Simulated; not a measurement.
One stationary structure of Si$_{2}$Mo. Space group I4/mmm (No. 139). Level of theory: PBEsol (plane waves to 420 eV, PAW, scalar-relativistic).

Space group I4/mmm (No. 139); a = 4.235 Å, b = 4.235 Å, c = 10.484 Å, α = 90.00°, β = 90.00°, γ = 90.00°

```tsv
atom	site	symmetry	x	y	z
Mo	4c	mmm.	0.0000	0.5000	0.0000
Si	4e	4mm	0.0000	0.0000	0.3672
Si	4d	-4m2	0.0000	0.5000	0.2500
```
(The calculation used a cell of 6 atoms; values per cell refer to that cell.)

```json
{
  "volume_per_atom": "15.67 Å³",
  "density": "5.37 g/cm³",
  "band_gap": "zero (metallic)",
  "Density of states at the Fermi level": "about 0.67 states/eV/atom (0.05 eV Fermi–Dirac broadening, 15×15×15 k-mesh)",
  "shortest_distances": "Si–Si 2.45 Å; Mo–Si 2.53 Å; Mo–Mo 2.99 Å",
  "k-mesh": "15×15×15"
}
```

Band energies at high-symmetry points (eV from the Fermi level; labels of this space group; no spin-orbit coupling), from −5 eV up to 1.5 eV:

```json
[
 {"point": "Γ", "energies": "-4.98 -2.96 -2.85 -2.84 -1.66 -1.66 -1.30 -0.48 -0.38 -0.38 0.52 0.52"},
 {"point": "X", "energies": "-4.65 -4.23 -3.33 -3.26 -2.67 -1.53 -0.24 -0.21 -0.15 0.04 1.16 1.19"},
 {"point": "P", "energies": "-4.86 -4.78 -4.78 -3.82 -2.75 -2.75 -2.04 -0.21 -0.16 -0.16 0.52 1.17"},
 {"point": "N", "energies": "-4.48 -4.04 -3.82 -2.69 -2.55 -1.87 -1.37 -1.31 -1.30 -0.51 -0.45 0.18 0.27 0.72"},
 {"point": "M", "energies": "-4.95 -4.95 -4.00 -4.00 -3.28 -2.80 -1.46 -1.17 0.01 0.01 0.35"},
 {"point": "S", "energies": "-4.68 -4.22 -4.08 -3.15 -1.76 -1.73 -1.66 -1.37 -1.37 -0.84 0.05 0.46 0.89 1.32"},
 {"point": "S0", "energies": "-4.68 -4.22 -4.08 -3.15 -1.76 -1.73 -1.66 -1.37 -1.37 -0.84 0.05 0.46 0.89 1.32"},
 {"point": "R", "energies": "-4.41 -4.06 -3.29 -3.15 -2.71 -1.43 -0.62 -0.24 -0.14 0.53 1.07 1.10"}
]
```

The run was not spin-polarised, so magnetic order was not tested.

The run could not lose the symmetry of its start.

The first start was generated by a random draw of sites in a space group. The known tetragonal MoSi2 (C11b type) has the same space group, I4/mmm (No. 139), but its atoms sit on other sites: the structure here is a hypothetical one.
